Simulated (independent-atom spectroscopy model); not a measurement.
Model calculation of the specular X-ray reflectivity by Parratt recursion with Névot-Croce roughness and Henke factors; no beam divergence or background; θ is the grazing angle of incidence, not 2θ. Photon energy 10000 eV (λ = 1.2398 Å).

Q: A film of Ag lies on Si (density 2.33 g/cm³, roughness 0.19 nm). What thickness, density and surface roughness give this curve?

| θ (°) | log₁₀ R |
| --- | --- |
| 0.08 | -0.01 |
| 0.11 | -0.02 |
| 0.14 | -0.02 |
| 0.17 | -0.03 |
| 0.2 | -0.04 |
| 0.23 | -0.05 |
| 0.26 | -0.06 |
| 0.29 | -0.08 |
| 0.32 | -0.12 |
| 0.35 | -0.29 |
| 0.38 | -0.83 |
| 0.41 | -0.82 |
| 0.44 | -1.69 |
| 0.47 | -1.17 |
| 0.5 | -1.37 |
| 0.53 | -2.30 |
| 0.56 | -1.66 |
| 0.59 | -1.60 |
| 0.62 | -2.19 |
| 0.65 | -2.50 |
| 0.68 | -1.93 |
| 0.71 | -2.01 |
| 0.74 | -2.75 |
| 0.77 | -2.71 |
| 0.8 | -2.22 |
| 0.83 | -2.32 |
| 0.86 | -3.04 |
| 0.89 | -3.04 |
| 0.92 | -2.50 |
| 0.95 | -2.55 |
| 0.98 | -3.17 |
| 1.01 | -3.44 |
| 1.04 | -2.77 |
| 1.07 | -2.73 |
| 1.1 | -3.21 |
| 1.13 | -3.90 |
| 1.16 | -3.06 |
| 1.19 | -2.91 |
| 1.22 | -3.24 |
| 1.25 | -4.21 |

A: The curve was made with thickness 26.6 nm, density 10.21 g/cm³ and roughness 0.11 nm. In a fit the fringe spacing fixes the thickness, the fringe contrast, and the critical angle where the film's is the higher one, the density, and the decay at high angle the roughness. Three successive clear minima on this grid, from 0.86° to 1.13°, give λ/(2Δsin θ) ≈ 26 nm without a refraction correction.
